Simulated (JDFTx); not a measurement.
System: ScB2(0001) (P6/mmm bulk; lattice of mp-2252, not re-optimised at this level), 1x1 cell of 5 atoms in 3 planes (B outermost, slab composition ScB4), area 8.57 Å² a face, 3.4 Å between the outermost planes in a cell 19.5 Å high; k mesh 8×8×1, Fermi width 0.01 Ha, no spin polarisation. Whether this polymorph is the ambient one wasn't checked. Neither spin polarisation nor a larger cell was tried.

Profiles through the double layer of this slab, charged, in linear PCM (GLSSA13), water, 1 M KCl; PBE, GBRV ultrasoft potentials, plane waves to 20/100 Ha, JDFTx (a modified build). z is the height above the outermost atoms, φ the plane-averaged electrostatic potential energy of an electron (zero in the bulk liquid), ρ_b the bound charge of solvent and ions, s the cavity shape function (0 in the solid, 1 in the liquid).

| z (Å) | n (e/Å³) | s | φ (eV) | ρ_b (10⁻³ e/Å³) |
|---|---|---|---|---|
| 0.87 | 0.1498 | 0.00 | -1.135 | 0.00 |
| 1.34 | 0.0444 | 0.00 | -0.337 | 0.45 |
| 1.80 | 0.0121 | 0.01 | 0.044 | 3.70 |
| 2.27 | 0.0033 | 0.33 | 0.033 | 3.86 |
| 2.73 | 0.0009 | 0.95 | 0.028 | 1.14 |
| 3.19 | 0.0003 | 1.00 | 0.024 | 0.31 |
| 3.66 | 0.0001 | 1.00 | 0.020 | 0.09 |
| 4.12 | 0.0000 | 1.00 | 0.018 | 0.03 |
| 4.59 | 0.0000 | 1.00 | 0.015 | 0.02 |
| 5.05 | 0.0000 | 1.00 | 0.013 | 0.01 |
| 5.52 | 0.0000 | 1.00 | 0.011 | 0.01 |
| 5.98 | 0.0000 | 1.00 | 0.010 | 0.01 |
| 6.44 | 0.0000 | 1.00 | 0.008 | 0.00 |
| 6.91 | 0.0000 | 1.00 | 0.007 | 0.00 |
| 7.37 | 0.0000 | 1.00 | 0.006 | 0.00 |
| 7.84 | 0.0000 | 1.00 | 0.005 | 0.00 |

Problem. Is the electrode positively or negatively charged, and roughly by how much?

Solution. Negatively: σ = -7.2 μC/cm² per face. The liquid's bound charge is of the opposite sign overall, and far from the surface φ decays with the screening length (3.0 Å).
